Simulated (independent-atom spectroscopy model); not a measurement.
## X-ray reflectivity of CoSi₂ / C / GaN

Model calculation of the specular X-ray reflectivity by Parratt recursion with Névot-Croce roughness and Henke factors; no beam divergence or background; θ is the grazing angle of incidence, not 2θ. Photon energy 8047.8 eV; layers from the top.

```csv
layer,density (g/cm³),thickness (nm),roughness of its top (nm)
CoSi₂,4.6,7.97,0.16
C,2.14,13.8,0.71
GaN,6.15,substrate,0.76
```

(θ (°), log₁₀ R): (0.100, -0.03), (0.150, -0.04), (0.200, -0.07), (0.250, -0.18), (0.300, -0.07), (0.350, -0.58), (0.400, -1.65), (0.450, -1.12), (0.500, -1.38), (0.550, -2.39), (0.600, -2.72), (0.650, -2.27), (0.700, -2.75), (0.750, -3.30), (0.800, -2.51), (0.850, -2.44), (0.900, -2.81), (0.950, -3.40), (1.000, -3.13), (1.050, -3.10), (1.100, -3.58), (1.150, -4.37), (1.200, -3.62), (1.250, -3.53), (1.300, -3.83), (1.350, -3.93), (1.400, -3.67), (1.450, -3.67), (1.500, -3.96), (1.550, -4.26), (1.600, -4.16), (1.650, -4.17), (1.700, -4.43), (1.750, -4.54), (1.800, -4.36), (1.850, -4.32), (1.900, -4.46), (1.950, -4.54), (2.000, -4.51), (2.050, -4.54), (2.100, -4.68), (2.150, -4.80), (2.200, -4.80), (2.250, -4.81), (2.300, -4.89), (2.350, -4.94), (2.400, -4.93), (2.450, -4.94), (2.500, -5.01), (2.550, -5.06)

The reflectivity stays below one half from 0.35° on. Away from its ends the grid shows 10 minima deeper than 0.02 in log₁₀ R, and log₁₀ R is -5.1 at 2.55°.
